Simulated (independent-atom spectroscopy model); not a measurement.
Simulated ion backscattering from a thin film (Rutherford cross sections with L'Ecuyer screening, mean atomic weights, no energy loss or resonances); ideal resolution, and atoms about as light as the ion give no peak. Conditions: 0.2 MeV ¹H ions, scattering angle 170°.

Task: Which composition gives this spectrum?

```
energy (keV)  relative intensity
       188.9                60.1
       192.6                10.9
       195.5               100.0
```

In this model the signal per atom, relative to the largest, is 0.200 for the peak at 188.9, 0.434 for the peak at 192.6, 1.00 for the peak at 195.5.

A. Lu₃Ga₉Pd₂
B. Lu₆Ga₁₉Pd₃
C. Lu₄Ga₁₂Pd
D. LuGa₂Pd

Result: C. Assignments: 188.9 Ga, 192.6 Pd, 195.5 Lu. Intensity over signal per atom gives Ga 60.1/0.200 ≈ 300, Pd 10.9/0.434 ≈ 25, Lu 100.0/1.00 ≈ 100, in the ratio 12 : 1 : 4.
